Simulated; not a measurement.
**ThMn in the CsCl-type structure**

Computed with an electronic-structure code (plane waves, PAW, 500 eV cutoff): r²SCAN, scalar-relativistic, collinear spin, Γ-centred 10×10×10 mesh, 0.05 eV Gaussian smearing; PAW files: the program's generated set soft_2.

```
Th Mn
1.0
     3.67985    0.00000    0.00000
     0.00000    3.67985    0.00000
     0.00000    0.00000    3.67985
Th Mn
1 1
Direct
  0.00000 0.00000 0.00000
  0.50000 0.50000 0.50000
```

The start was a prototype's sites filled with these elements, not a measured cell.

Magnetic state: ferromagnetic, site spin moments Th -0.35; Mn 4.02 μB.

The cell above was scaled in volume, its shape and atoms being fixed by the lattice's symmetry. Energies are counted from the cell above.

Cell and atoms are those of this level's equilibrium.

```csv
V (Å³/atom),ΔE (meV/atom),P from the stress (GPa)
23.918,8.44,2.61
24.417,2.20,1.30
24.915,0.00,0.04
25.413,1.68,-1.13
25.912,6.89,-2.18
26.659,20.31,-3.56
```

Problem. Do the energies and the pressures agree? Compare −ΔE/ΔV between neighbouring points (1 meV/Å³ = 0.1602 GPa) with the mean of their pressures.

Solution. 
| interval (Å³/atom) | −ΔE/ΔV (GPa) | mean P (GPa) |
| --- | --- | --- |
| 23.92 to 24.42 | 2.0 | 2.0 |
| 24.42 to 24.91 | 0.7 | 0.7 |
| 24.91 to 25.41 | -0.5 | -0.5 |
| 25.41 to 25.91 | -1.7 | -1.7 |
| 25.91 to 26.66 | -2.9 | -2.9 |
They differ by 0.05 GPa at most.

Problem. What do the two routes give for V0, B0 and B0′?

Solution. A third-order Birch–Murnaghan fit of the energies: V0 = 24.94 Å³/atom, B0 = 61 GPa, B0′ = 3.9. A polynomial of P in ln V, with B = −dP/d ln V at P = 0: V0 = 24.93 Å³/atom, B0 = 60 GPa, B0′ = 2.6. The two B0′ disagree, so these points don't fix it: a third derivative leans on the end points, and mesh and smearing noise enter it strongly.

The largest spin moment goes from 3.94 to 4.16 μB along the curve.

B0·V0 = 60.8 GPa × 24.94 Å³ = 9.47 eV/atom sets the scale: near the minimum ΔE ≈ ½ B0 V0 x², with x = V/V0 − 1, and a pressure of 0.6 GPa squeezes the volume by about 1 %. At the ends of the curve: x = −4.1 % predicts 7.9 meV/atom and the run gives 8.4; x = +6.9 % predicts 22.6 meV/atom and the run gives 20.3. Compression costs more and expansion less than the parabola says, since the crystal stiffens as it shrinks; B0′ measures that.

The moment grows with the volume: wider spacing narrows the bands, and exchange then polarises them more fully.

These numbers lack spin–orbit coupling. The run wasn't fully tested for a lower electronic state. Site moments are of spin, integrated over atomic spheres. The moments were started parallel, and the real magnetic order may be another. The run is a metal.

Run times: 6 of the runs behind this (inputs of 2 atoms) needed 16 to 30 s of wall time each (median 21 s), on 2 threads (processor not recorded). The program was a development build.
